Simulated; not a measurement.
A relaxation computed with an electronic-structure code, from input to last step.

```yaml
crystal:
  lattice:
    - [16.57074824, 0.0, 0.0]
    - [0.0, 3.92265419, 0.0]
    - [0.0, 0.0, 5.52079643]
  atoms:
    - { symbol: Ga, position: [0.0, 0.5, 0.0] }
    - { symbol: Ga, position: [0.5, 0.5, 0.0] }
    - { symbol: Ga, position: [0.25, 0.0, 0.78981789] }
    - { symbol: Ga, position: [0.75, 0.0, 0.21018211] }
    - { symbol: Ga, position: [0.09324112, 0.0, 0.31466942] }
    - { symbol: Ga, position: [0.90675888, 0.0, 0.68533058] }
    - { symbol: Ga, position: [0.40675888, 0.0, 0.31466942] }
    - { symbol: Ga, position: [0.59324112, 0.0, 0.68533058] }
    - { symbol: Pt, position: [0.0, 0.5, 0.5] }
    - { symbol: Pt, position: [0.5, 0.5, 0.5] }
    - { symbol: Pt, position: [0.25, 0.0, 0.2614223] }
    - { symbol: Pt, position: [0.75, 0.0, 0.7385777] }
    - { symbol: Pt, position: [0.06869776, 0.0, 0.79358853] }
    - { symbol: Pt, position: [0.93130224, 0.0, 0.20641147] }
    - { symbol: Pt, position: [0.43130224, 0.0, 0.79358853] }
    - { symbol: Pt, position: [0.56869776, 0.0, 0.20641147] }
    - { symbol: Pt, position: [0.15496445, 0.5, 0.04933725] }
    - { symbol: Pt, position: [0.84503555, 0.5, 0.95066275] }
    - { symbol: Pt, position: [0.34503555, 0.5, 0.04933725] }
    - { symbol: Pt, position: [0.65496445, 0.5, 0.95066275] }
    - { symbol: Pt, position: [0.16814382, 0.5, 0.55557588] }
    - { symbol: Pt, position: [0.83185618, 0.5, 0.44442412] }
    - { symbol: Pt, position: [0.33185618, 0.5, 0.55557588] }
    - { symbol: Pt, position: [0.66814382, 0.5, 0.44442412] }
basis:
  ecutwfc: 420
kpoints:
  mp_grid: { grid: [1, 4, 4] }
hamiltonian:
  xc: pbe
scf:
  occupations: { method: gaussian, width: 0.1 }
  lower_state_search: "off"
output:
  forces: true
  stress: true
  eigenvalues: true
relax:
  adjacent_minimum: "off"
  f_tol: 0.04
  max_steps: 70
  cell: { stress_tol: 0.4 }
```

```bash
dft run input.yaml --threads 4 --pin off --max-ram 10240MiB --backend cpu --events-out ev --progress --plain --runs-dir out
```

All numbers below come from an electronic-structure code, DFT PBE, scalar-relativistic, plane waves, PAW.

Of 5 frames 5 are shown, positions in Å and forces in eV/Å; the SCF threshold varies from step to step. Steps run on the plane waves of an earlier cell, with a Pulay correction in the pressure. The basis is chosen afresh for the last frame, the zero of the energies, and at times for earlier ones too; energy and pressure step there, also at an unchanged geometry. The mark taken_back stands on steps that the optimiser undid.

```xyz
24
Lattice="16.5707 0.0000 0.0000 0.0000 3.9227 0.0000 0.0000 0.0000 5.5208" Properties=species:S:1:pos:R:3:forces:R:3 pbc="T T T" step=1 free_energy_over_end_meV_per_atom=6.48 pressure_GPa=5.43
Ga    0.0000    1.9613    0.0000    0.0000    0.0000    0.0000
Ga    8.2854    1.9613    0.0000    0.0000    0.0000    0.0000
Ga    4.1427    0.0000    4.3604    0.0000    0.0000    0.0558
Ga   12.4281    0.0000    1.1604    0.0000    0.0000   -0.0558
Ga    1.5451    0.0000    1.7372   -0.0518    0.0000   -0.0498
Ga   15.0257    0.0000    3.7836    0.0518    0.0000    0.0498
Ga    6.7403    0.0000    1.7372    0.0518    0.0000   -0.0498
Ga    9.8304    0.0000    3.7836   -0.0518    0.0000    0.0498
Pt    0.0000    1.9613    2.7604    0.0000    0.0000    0.0000
Pt    8.2854    1.9613    2.7604    0.0000    0.0000    0.0000
Pt    4.1427    0.0000    1.4433    0.0000    0.0000   -0.0110
Pt   12.4281    0.0000    4.0775    0.0000    0.0000    0.0110
Pt    1.1384    0.0000    4.3812    0.0676    0.0000   -0.0237
Pt   15.4324    0.0000    1.1396   -0.0676    0.0000    0.0237
Pt    7.1470    0.0000    4.3812   -0.0676    0.0000   -0.0237
Pt    9.4237    0.0000    1.1396    0.0676    0.0000    0.0237
Pt    2.5679    1.9613    0.2724    0.1028    0.0000   -0.0370
Pt   14.0029    1.9613    5.2484   -0.1028    0.0000    0.0370
Pt    5.7175    1.9613    0.2724   -0.1028    0.0000   -0.0370
Pt   10.8533    1.9613    5.2484    0.1028    0.0000    0.0370
Pt    2.7863    1.9613    3.0672    0.0056    0.0000    0.0319
Pt   13.7845    1.9613    2.4536   -0.0056    0.0000   -0.0319
Pt    5.4991    1.9613    3.0672   -0.0056    0.0000    0.0319
Pt   11.0716    1.9613    2.4536    0.0056    0.0000   -0.0319
24
Lattice="16.9486 0.0000 0.0000 0.0000 3.9851 0.0000 0.0000 0.0000 5.6313" Properties=species:S:1:pos:R:3:forces:R:3 pbc="T T T" step=2 free_energy_over_end_meV_per_atom=10.11 pressure_GPa=-5.72 taken_back
Ga    0.0000    1.9926    0.0000    0.0000    0.0000    0.0000
Ga    8.4743    1.9926    0.0000    0.0000    0.0000    0.0000
Ga    4.2371    0.0000    4.4619    0.0000    0.0000    0.0296
Ga   12.7114    0.0000    1.1694    0.0000    0.0000   -0.0296
Ga    1.5928    0.0000    1.7881    0.0405    0.0000    0.0424
Ga   15.3557    0.0000    3.8432   -0.0405    0.0000   -0.0424
Ga    6.8814    0.0000    1.7881   -0.0405    0.0000    0.0424
Ga   10.0671    0.0000    3.8432    0.0405    0.0000   -0.0424
Pt    0.0000    1.9926    2.8157    0.0000    0.0000    0.0000
Pt    8.4743    1.9926    2.8157    0.0000    0.0000    0.0000
Pt    4.2371    0.0000    1.4612    0.0000    0.0000   -0.1095
Pt   12.7114    0.0000    4.1701    0.0000    0.0000    0.1095
Pt    1.1406    0.0000    4.4725    0.0927    0.0000   -0.0887
Pt   15.8080    0.0000    1.1588   -0.0927    0.0000    0.0887
Pt    7.3337    0.0000    4.4725   -0.0927    0.0000   -0.0887
Pt    9.6148    0.0000    1.1588    0.0927    0.0000    0.0887
Pt    2.6049    1.9926    0.2879    0.0266    0.0000    0.0034
Pt   14.3437    1.9926    5.3434   -0.0266    0.0000   -0.0034
Pt    5.8694    1.9926    0.2879   -0.0266    0.0000    0.0034
Pt   11.0792    1.9926    5.3434    0.0266    0.0000   -0.0034
Pt    2.8525    1.9926    3.1440    0.0032    0.0000    0.0112
Pt   14.0961    1.9926    2.4873   -0.0032    0.0000   -0.0112
Pt    5.6218    1.9926    3.1440   -0.0032    0.0000    0.0112
Pt   11.3268    1.9926    2.4873    0.0032    0.0000   -0.0112
24
Lattice="16.7586 0.0000 0.0000 0.0000 3.9497 0.0000 0.0000 0.0000 5.5725" Properties=species:S:1:pos:R:3:forces:R:3 pbc="T T T" step=3 free_energy_over_end_meV_per_atom=0.31 pressure_GPa=-0.31
Ga    0.0000    1.9748    0.0000    0.0000    0.0000    0.0000
Ga    8.3793    1.9748    0.0000    0.0000    0.0000    0.0000
Ga    4.1897    0.0000    4.4048    0.0000    0.0000    0.0245
Ga   12.5690    0.0000    1.1677    0.0000    0.0000   -0.0245
Ga    1.5679    0.0000    1.7550   -0.0034    0.0000   -0.0024
Ga   15.1907    0.0000    3.8176    0.0034    0.0000    0.0024
Ga    6.8114    0.0000    1.7550    0.0034    0.0000   -0.0024
Ga    9.9473    0.0000    3.8176   -0.0034    0.0000    0.0024
Pt    0.0000    1.9748    2.7863    0.0000    0.0000    0.0000
Pt    8.3793    1.9748    2.7863    0.0000    0.0000    0.0000
Pt    4.1897    0.0000    1.4449    0.0000    0.0000   -0.0249
Pt   12.5690    0.0000    4.1276    0.0000    0.0000    0.0249
Pt    1.1461    0.0000    4.4185    0.0474    0.0000   -0.0275
Pt   15.6125    0.0000    1.1541   -0.0474    0.0000    0.0275
Pt    7.2332    0.0000    4.4185   -0.0474    0.0000   -0.0275
Pt    9.5254    0.0000    1.1541    0.0474    0.0000    0.0275
Pt    2.5912    1.9748    0.2736    0.0319    0.0000   -0.0023
Pt   14.1675    1.9748    5.2990   -0.0319    0.0000    0.0023
Pt    5.7882    1.9748    0.2736   -0.0319    0.0000   -0.0023
Pt   10.9705    1.9748    5.2990    0.0319    0.0000    0.0023
Pt    2.8201    1.9748    3.0984    0.0009    0.0000    0.0010
Pt   13.9385    1.9748    2.4742   -0.0009    0.0000   -0.0010
Pt    5.5592    1.9748    3.0984   -0.0009    0.0000    0.0010
Pt   11.1994    1.9748    2.4742    0.0009    0.0000   -0.0010
24
Lattice="16.7515 0.0000 0.0000 0.0000 3.9493 0.0000 0.0000 0.0000 5.5647" Properties=species:S:1:pos:R:3:forces:R:3 pbc="T T T" step=4 free_energy_over_end_meV_per_atom=0.19 pressure_GPa=-0.02
Ga    0.0000    1.9746    0.0000    0.0000    0.0000    0.0000
Ga    8.3757    1.9746    0.0000    0.0000    0.0000    0.0000
Ga    4.1879    0.0000    4.3985    0.0000    0.0000    0.0004
Ga   12.5636    0.0000    1.1662    0.0000    0.0000   -0.0004
Ga    1.5635    0.0000    1.7442    0.0079    0.0000    0.0039
Ga   15.1879    0.0000    3.8205   -0.0079    0.0000   -0.0039
Ga    6.8122    0.0000    1.7442   -0.0079    0.0000    0.0039
Ga    9.9393    0.0000    3.8205    0.0079    0.0000   -0.0039
Pt    0.0000    1.9746    2.7824    0.0000    0.0000    0.0000
Pt    8.3757    1.9746    2.7824    0.0000    0.0000    0.0000
Pt    4.1879    0.0000    1.4428    0.0000    0.0000   -0.0079
Pt   12.5636    0.0000    4.1219    0.0000    0.0000    0.0079
Pt    1.1552    0.0000    4.4085   -0.0034    0.0000   -0.0068
Pt   15.5963    0.0000    1.1562    0.0034    0.0000    0.0068
Pt    7.2205    0.0000    4.4085    0.0034    0.0000   -0.0068
Pt    9.5309    0.0000    1.1562   -0.0034    0.0000    0.0068
Pt    2.5961    1.9746    0.2686    0.0058    0.0000   -0.0007
Pt   14.1554    1.9746    5.2961   -0.0058    0.0000    0.0007
Pt    5.7797    1.9746    0.2686   -0.0058    0.0000   -0.0007
Pt   10.9718    1.9746    5.2961    0.0058    0.0000    0.0007
Pt    2.8190    1.9746    3.0877    0.0033    0.0000    0.0027
Pt   13.9325    1.9746    2.4770   -0.0033    0.0000   -0.0027
Pt    5.5568    1.9746    3.0877   -0.0033    0.0000    0.0027
Pt   11.1947    1.9746    2.4770    0.0033    0.0000   -0.0027
24
Lattice="16.7515 0.0000 0.0000 0.0000 3.9493 0.0000 0.0000 0.0000 5.5647" Properties=species:S:1:pos:R:3:forces:R:3 pbc="T T T" step=5 free_energy_over_end_meV_per_atom=0.00 pressure_GPa=-0.03
Ga    0.0000    1.9746    0.0000    0.0000    0.0000    0.0000
Ga    8.3757    1.9746    0.0000    0.0000    0.0000    0.0000
Ga    4.1879    0.0000    4.3985    0.0000    0.0000    0.0004
Ga   12.5636    0.0000    1.1662    0.0000    0.0000   -0.0004
Ga    1.5635    0.0000    1.7442    0.0079    0.0000    0.0039
Ga   15.1879    0.0000    3.8205   -0.0079    0.0000   -0.0039
Ga    6.8122    0.0000    1.7442   -0.0079    0.0000    0.0039
Ga    9.9393    0.0000    3.8205    0.0079    0.0000   -0.0039
Pt    0.0000    1.9746    2.7824    0.0000    0.0000    0.0000
Pt    8.3757    1.9746    2.7824    0.0000    0.0000    0.0000
Pt    4.1879    0.0000    1.4428    0.0000    0.0000   -0.0079
Pt   12.5636    0.0000    4.1219    0.0000    0.0000    0.0079
Pt    1.1552    0.0000    4.4085   -0.0034    0.0000   -0.0068
Pt   15.5963    0.0000    1.1562    0.0034    0.0000    0.0068
Pt    7.2205    0.0000    4.4085    0.0034    0.0000   -0.0068
Pt    9.5309    0.0000    1.1562   -0.0034    0.0000    0.0068
Pt    2.5961    1.9746    0.2686    0.0057    0.0000   -0.0007
Pt   14.1554    1.9746    5.2961   -0.0057    0.0000    0.0007
Pt    5.7797    1.9746    0.2686   -0.0057    0.0000   -0.0007
Pt   10.9718    1.9746    5.2961    0.0057    0.0000    0.0007
Pt    2.8190    1.9746    3.0877    0.0033    0.0000    0.0027
Pt   13.9325    1.9746    2.4770   -0.0033    0.0000   -0.0027
Pt    5.5568    1.9746    3.0877   -0.0033    0.0000    0.0027
Pt   11.1947    1.9746    2.4770    0.0033    0.0000   -0.0027
```

Time: 56 s on 4 threads of AMD EPYC 9R14 (Zen 4), on a shared host, peak memory 2.1 GiB.

The k mesh is coarse. Spin–orbit coupling is left out, which can shift energies with elements as heavy as these.